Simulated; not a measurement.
ZnSe:
Space group Pnma (No. 62); a = 6.509 Å, b = 4.124 Å, c = 6.925 Å, α = β = γ = 90.00°

| atom | site | symmetry | x | y | z |
|---|---|---|---|---|---|
| Zn | 4c | .m. | 0.1407 | 0.2500 | 0.3892 |
| Se | 4c | .m. | 0.2589 | 0.2500 | 0.0586 |

This is the r²SCAN+D4-relaxed structure.

Problem. All from the unnamed program at the r²SCAN+D4 level (PAW), unless another level is named. Predict the Bader charges.

Solution. Zn +0.85, Se -0.85 e.

The start of the workflow was typed in or built on a structure type; neither database checked (COD, Materials Project) lists it. It is not the phase usual at ambient conditions (space group No. 216). The r²SCAN+D4 relaxation kept the symmetry of its start; its stability against distortions is not shown here.

Potentials: the earlier of the program's two PAW sets. The files were generated under PBE; for other functionals the program regenerates the frozen cores, and for LDA and PBEsol the local potential too.
